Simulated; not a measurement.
YN (rock salt), relaxed and computed with several functionals (plane waves, PAW).

```csv
functional,a (Å),gap (eV),B₀ by P(V) fit (GPa)
PBEsol,4.856,0.07,171
PBE,4.906,0.21,159
r²SCAN,4.896,0.58,169
HSE06,4.882,1.08,172
```

All cells were relaxed under the symmetry of their starts (and spin orders); stability against distortions was not tested throughout. Rows with no word on spin ran without spin polarisation. Spin–orbit coupling is left out wherever it is not named.

Potentials: the later of the program's two PAW sets.

The program is a plane-wave DFT code.
